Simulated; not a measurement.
A run. Input:

Input:
```yaml
crystal:
  lattice:
    - [11.2164806082, 0.0, 0.0]
    - [0.0, 3.8835454967, 0.0]
    - [0.0, 0.0, 4.5212950506]
  atoms:
    - { symbol: Ge, position: [0.1273409842, 0.25, 0.1202754135] }
    - { symbol: Ge, position: [0.8726590158, 0.75, 0.8797245865] }
    - { symbol: Ge, position: [0.3726590158, 0.75, 0.6202754135] }
    - { symbol: Ge, position: [0.6273409842, 0.25, 0.3797245865] }
    - { symbol: Se, position: [0.8527502695, 0.25, 0.4985290818] }
    - { symbol: Se, position: [0.1472497305, 0.75, 0.5014709182] }
    - { symbol: Se, position: [0.6472497305, 0.75, 0.9985290818] }
    - { symbol: Se, position: [0.3527502695, 0.25, 0.0014709182] }
kpoints:
  mp_grid: { grid: [3, 7, 6] }
  band_path:
    path:
      - [[0.0, 0.0, 0.0], [0.5, 0.0, 0.0], [0.5, 0.5, 0.0], [0.0, 0.5, 0.0], [0.0, 0.0, 0.0], [0.0, 0.0, 0.5], [0.5, 0.0, 0.5], [0.5, 0.5, 0.5], [0.0, 0.5, 0.5], [0.0, 0.0, 0.5]]  # Γ-X-S-Y-Γ-Z-U-R-T-Z
      - [[0.5, 0.0, 0.0], [0.5, 0.0, 0.5]]  # X-U
      - [[0.0, 0.5, 0.0], [0.0, 0.5, 0.5]]  # Y-T
      - [[0.5, 0.5, 0.0], [0.5, 0.5, 0.5]]  # S-R
      - [VBM, CBM]
    npoints: 9
basis: { xc_grid: 2 }
hamiltonian:
  xc: pbe
  pseudopotentials: { kind: paw }
scf:
  n_extra_bands: 16
  convergence: { dr2_threshold: 0.0000000001 }
  occupations: { method: fixed }
checkpoint: { write: static.run }
output:
  forces: true
  stress: true
  eigenvalues: true
  cutoff_correction: 700 eV
  dos:
    e_range: [-15.0, 12.0]
    de: 0.05
    nscf_kmesh: { grid: [4, 11, 9] }
    projected: { site_lists: { cell: [Ge, Se] } }
```

Output (shortened):

```
Pseudopotential: Ge, paw, valence charge 14
Pseudopotential: Se, paw, valence charge 16
Functional definition: PBE
Crystal: 8 atoms, lattice volume = 196.946 Å³
Basis set: ecut = 420 eV, 3831 PW (Γ), exchange–correlation on 150×54×64 points (8 copies of the dense FFT grid, shifted against one another)
Bands: 76, of which v1, the nominal top of the filled ones, is band 60 counted from 1 (59 counted from 0)
Symmetry: 8 space group operations
Space group: Pnma (ITA 62), of the structure as read, at distance tolerance 5.8e-5 Å
k-points: 32 of 126
SCF iter   1: F=—  HF=-39058.069629 eV  |F-HF|=—  |Δ(HF+E_count)|=         —  Δρ=1.42e-3  dr2=5.51e-3  ethr=1.77e-3  ⟨swp⟩=4.8  Hψ=7360  notcnv=0  defer=428
preconditioner: auto → Resta (q_TF=auto, 2.512 Å⁻¹)
SCF iter   2: F=—  HF=-39058.067285 eV  |F-HF|=—  |Δ(HF+E_count)|=   2.34e-3  Δρ=7.63e-4  dr2=1.34e-3  ethr=4.59e-6  ⟨swp⟩=2.1  Hψ=3579  notcnv=0  defer=448
SCF iter   3: F=—  HF=-39058.067718 eV  |F-HF|=—  |Δ(HF+E_count)|=   4.33e-4  Δρ=2.03e-4  dr2=7.42e-5  ethr=1.11e-6  ⟨swp⟩=2.0  Hψ=3470  notcnv=0  defer=448
SCF iter   4: F=—  HF=-39058.067714 eV  |F-HF|=—  |Δ(HF+E_count)|=   4.73e-6  Δρ=8.96e-5  dr2=1.76e-5  ethr=6.18e-8  ⟨swp⟩=2.0  Hψ=3406  notcnv=0  defer=306
SCF iter   5: F=—  HF=-39058.067725 eV  |F-HF|=—  |Δ(HF+E_count)|=   1.15e-5  Δρ=2.53e-5  dr2=1.72e-6  ethr=1.47e-8  ⟨swp⟩=2.0  Hψ=2766  notcnv=0  defer=306
SCF iter   6: F=—  HF=-39058.067729 eV  |F-HF|=—  |Δ(HF+E_count)|=   3.40e-6  Δρ=9.00e-6  dr2=2.16e-7  ethr=1.43e-9  ⟨swp⟩=2.0  Hψ=4046  notcnv=0  defer=306
SCF iter   7: F=—  HF=-39058.067729 eV  |F-HF|=—  |Δ(HF+E_count)|=   5.70e-8  Δρ=3.37e-6  dr2=2.46e-8  ethr=1.80e-10  ⟨swp⟩=2.0  Hψ=4046  notcnv=0  defer=306
SCF iter   8: F=—  HF=-39058.067729 eV  |F-HF|=—  |Δ(HF+E_count)|=   1.09e-8  Δρ=8.56e-7  dr2=1.24e-9  ethr=2.05e-11  ⟨swp⟩=2.0  Hψ=4046  notcnv=0  defer=306
SCF iter   9: F=-39058.067729 eV  HF=-39058.067729 eV  |F-HF|=7.28e-11  |Δ(HF+E_count)|=   1.70e-9  Δρ=1.70e-7  dr2=5.64e-11  ethr=1.00e-12  ⟨swp⟩=9.8  Hψ=12785  notcnv=0
SCF 1 converged in 9 iterations: F = -39058.067729 eV  dr2 = 5.64e-11
NSCF: frozen V_eff on 64 k-points
NSCF: frozen V_eff on 64 k-points
NSCF: frozen V_eff on 64 k-points
NSCF: frozen V_eff on 64 k-points
NSCF: frozen V_eff on 43 k-points
NSCF: frozen V_eff on 36 k-points
NSCF: frozen V_eff on 56 k-points
NSCF: frozen V_eff on 32 k-points
NSCF: frozen V_eff on 55 k-points
NSCF: frozen V_eff on 37 k-points
NSCF: frozen V_eff on 14 k-points
NSCF: frozen V_eff on 3 k-points
NSCF: frozen V_eff on 122 k-points
NSCF: frozen V_eff on 90 k-points
SCF converged after 9 iterations
Free energy (F): -39058.067729 eV
Harris-Foulkes:  -39058.067729 eV  (|F-HF|=7.28e-11)
Internal energy: -39058.067729 eV  (E = F + TS)
E sigma→0 (E₀):  -39058.067729 eV
Estimated correction to a cutoff of 700 eV: -0.007459 eV
Fermi energy:    7.647617 eV
--- Per-component energies (eV) ---
  E_band       = -2180.971973
  E_kinetic    = 908.054603
  E_local      = -19435.693987  (includes V_loc(G=0)·N_el)
  E_nonlocal   = -726.078925
  E_hartree    = 9029.602039
  E_xc         = -716.254835
  E_vxc        = -646.315136  (∫ρ·V_xc dr)
  E_paw        = -15705.211502  (= ΣΔE_a)
  E_vpaw       = -340.141617  (= ΣTr[D̂ρ^β])
  E_aug_tail   = -0.001211  (compensation charges beyond the density's cutoff)
  E_ewald      = -12412.483910
  E_smearing   =  0.000000  (= −TS)
  E_closure    =  0.000000  (closes the sum)
  Σ components = -39058.067729   (vs F -39058.067729, Δ=0.00e0)
  [band-id]    e_kinetic+e_local+e_nonlocal+2·e_hartree+e_vxc+e_vpaw+e_augmentation_tail = -2180.972196   (vs E_band -2180.971973, Δ=-2.23e-4)
--- Forces (eV/Å), atoms counted from 1 ---
  atom   1  Ge     0.00005089     0.00000000    -0.00002451
  atom   2  Ge    -0.00005089     0.00000000     0.00002451
  atom   3  Ge    -0.00005089     0.00000000    -0.00002451
  atom   4  Ge     0.00005089     0.00000000     0.00002451
  atom   5  Se     0.00009981     0.00000000    -0.00002628
  atom   6  Se    -0.00009981     0.00000000     0.00002628
  atom   7  Se    -0.00009981     0.00000000    -0.00002628
  atom   8  Se     0.00009981     0.00000000     0.00002628
  max |Σ_I F_I| component: 0.00e0 eV/Å
--- Stress (GPa, compression-positive) ---
        0.001177       0.000000       0.000000
        0.000000      -0.000351       0.000000
        0.000000       0.000000       0.000362
  P = ⅓ Tr σ = 0.0004 GPa (0.004 kbar)
--- Band table (eV; the first three rows and the last of 32) ---
  k-point 0: bands = ["-39.8265", "-39.8264", "-39.8264", "-39.8263", "-39.8254", "-39.8254", "-39.8252", "-39.8251", "-39.7885", "-39.7883", "-39.7882", "-39.7881", "-39.7850", "-39.7849", "-39.7849", "-39.7847", "-39.7732", "-39.7731", "-39.7728", …
  k-point 1: bands = ["-39.8265", "-39.8264", "-39.8264", "-39.8263", "-39.8254", "-39.8254", "-39.8252", "-39.8251", "-39.7885", "-39.7883", "-39.7883", "-39.7881", "-39.7850", "-39.7849", "-39.7849", "-39.7847", "-39.7731", "-39.7731", "-39.7728", …
  k-point 2: bands = ["-39.8264", "-39.8264", "-39.8264", "-39.8263", "-39.8254", "-39.8253", "-39.8252", "-39.8252", "-39.7884", "-39.7883", "-39.7883", "-39.7881", "-39.7850", "-39.7849", "-39.7848", "-39.7848", "-39.7731", "-39.7730", "-39.7729", …
  k-point 31: bands = ["-39.8265", "-39.8265", "-39.8265", "-39.8265", "-39.8249", "-39.8249", "-39.8249", "-39.8249", "-39.7883", "-39.7883", "-39.7882", "-39.7882", "-39.7850", "-39.7850", "-39.7849", "-39.7849", "-39.7728", "-39.7728", "-39.7728", …
```

Cost: about 7 core-minutes (a rough figure) on shared cores.

The PBE relaxation kept the symmetry of its start. A crystal of weakly bound layers computed without a dispersion correction: the cell and the soft elastic constants depend strongly on that. Scalar-relativistic: spin–orbit coupling is off unless named, which matters more the heavier the elements.

Potentials: the later of the program's two PAW sets.

The program is a plane-wave DFT code.
